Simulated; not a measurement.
TaS$_{2}$:
```
CELL_PARAMETERS angstrom
      1.67895     0.96934    13.26174
     -1.67895     0.96934    13.26174
      0.00000    -1.93869    13.26174
ATOMIC_POSITIONS crystal
  Ta 0.08303 0.08303 0.08303
  Ta 0.91720 0.91720 0.91720
  S  0.37763 0.37763 0.37763
  S  0.54474 0.54474 0.54474
  S  0.78844 0.78844 0.78844
  S  0.62297 0.62297 0.62297
```

Relaxed with PBE. Special points in fractions of this cell's reciprocal vectors: Γ (0.000, 0.000, 0.000); T (0.500, 0.500, 0.500); H2 (0.830, 0.170, 0.500); H0 (0.500, -0.170, 0.170); L (0.500, 0.000, 0.000); S0 (0.335, -0.335, 0.000); S2 (0.665, 0.000, 0.335); F (0.500, 0.000, 0.500).

Task: List the band energies nearest the Fermi level at these points for the unnamed program at the PBE level (PAW).

Result: In eV from the Fermi level; about four levels below and three above (degenerate sets whole), none deeper than 8.9 eV; points with the same levels are listed once.

| k | below | above |
|---|---|---|
| Γ | -1.42 -1.42 -1.26 -0.71 -0.71 | 0.13 0.13 0.30 |
| T | -1.42 -1.42 -0.71 -0.71 | 0.13 0.13 0.56 |
| H2 | -3.54 -3.42 -2.76 -1.84 | 0.62 1.41 1.60 |
| L | -1.66 -1.39 -1.06 -0.30 | 2.49 3.06 3.48 |
| S0 | -3.54 -3.42 -2.76 -1.84 | 0.63 1.42 1.62 |
| F | -1.58 -1.39 -1.10 -0.30 | 2.49 3.06 3.48 |

Space group R3m. The first step of the workflow began from a Materials Project structure, measured or hypothetical; the Crystallography Open Database copy checked does not list it. It is not the 2H phase, which is the stable one at ambient conditions. Symmetry was held in the PBE relaxation; its stability against distortions is not shown here. The workflow began spin-polarised and lost its moments. A crystal of weakly bound layers computed without a dispersion correction: the cell and the soft elastic constants depend strongly on that. Scalar-relativistic: spin–orbit coupling is off unless named, which matters more the heavier the elements.

Potentials: the later of the program's two PAW sets.
